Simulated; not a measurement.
A starting guess for Mg:

```xyz
6
Lattice="0.0000 4.1134 4.1134 4.1134 0.0000 4.1134 4.1134 4.1134 0.0000" Properties=species:S:1:pos:R:3 pbc="T T T"
Mg     6.1701     6.1701     6.1701
Mg     4.1134     4.1134     4.1134
Mg     3.0851     1.0284     3.0851
Mg     1.0284     1.0284     1.0284
Mg     1.0284     3.0851     3.0851
Mg     3.0851     3.0851     1.0284
```

Task: What pressure does DFT-PBE with PAW potentials find here?

Result: 1.0 GPa.

Task: Cell and atoms are relaxed under the start's symmetry. What changes?

Result: The volume grows by 2.7 % and the energy changes by -2 meV/atom; space group Fd-3m. Structure at the end of this first relaxation, on a coarse k-mesh:
```xyz
6
Lattice="0.0000 4.1503 4.1503 4.1503 0.0000 4.1503 4.1503 4.1503 0.0000" Properties=species:S:1:pos:R:3 pbc="T T T"
Mg     6.2254     6.2254     6.2254
Mg     4.1503     4.1503     4.1503
Mg     3.1127     1.0376     3.1127
Mg     1.0376     1.0376     1.0376
Mg     1.0376     3.1127     3.1127
Mg     3.1127     3.1127     1.0376
```

The start of the workflow was typed in or built on a structure type; neither database checked (COD, Materials Project) lists it. It is not the phase usual at ambient conditions (space group No. 194). The PBE relaxation kept the symmetry of its start; its stability against distortions is not shown here.

Potentials: the earlier of the program's two PAW sets.
